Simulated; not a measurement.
## K: stiffness from a series of strains

```yaml
crystal:
  lattice:
    - [-2.61800, 2.61800, 2.61800]
    - [2.61800, -2.61800, 2.61800]
    - [2.61800, 2.61800, -2.61800]
  atoms:
    - { symbol: K, position: [0.00000, 0.00000, 0.00000] }
```

Structure: COD 9011006, as refined from experiment and not relaxed.

The calculation used an electronic-structure code, DFT, PBEsol, all-electron LAPW, scalar-relativistic.

Sampling and basis: a Γ-centred 10×10×10 k mesh, Fermi–Dirac smearing of 0.08 eV, basis error target 0.5 meV/atom, no spin polarisation.

The strain is applied along the Cartesian axes of the cell as listed (the other components stay zero). Fractional coordinates are held (clamped ions).

σ is the change of stress from the unstrained cell, whose pressure is -0.03 GPa (positive in compression); in σ tension is positive, so slopes are stress–strain coefficients at that pressure. In a metal the k mesh adds noise.

Only quantities that a quadratic follows smoothly over the whole series are listed; rougher ones are left out.

```tsv
εzz	σzz (GPa)	σxx (GPa)
-0.0200	-0.08	-0.07
-0.0100	-0.04	-0.04
0.0000	0.00	0.00
0.0200	0.07	0.07
```

(1) Fit the series and read off the stiffness at zero strain.

(2) One run, at εzz = 0.0100, is withheld. Predict its row.

## Answers

(1) Least-squares fits y = p0 + p1 x + p2 x² to the rows give σzz (GPa): p1 = 3.76, p2 = -11; σxx (GPa): p1 = 3.54, p2 = 4.5. So C11 = 4 GPa and C12 = 4 GPa, which gives B = (C11 + 2 C12)/3 = 4 GPa.

(2) The fits give 0.04, 0.03; the run gave 0.03, 0.04.

Timing: 5 timed runs behind this took 2.6 to 3.4 s of wall time each (median 3.3 s), on one thread of Intel Xeon Platinum 8488C (Sapphire Rapids). Launch command: `dft run input.yaml --threads 1 --pin off --max-ram 3072MiB --backend cpu --events-out ev --progress --plain --runs-dir out`. The hosts were shared with other jobs. The program was a development build.
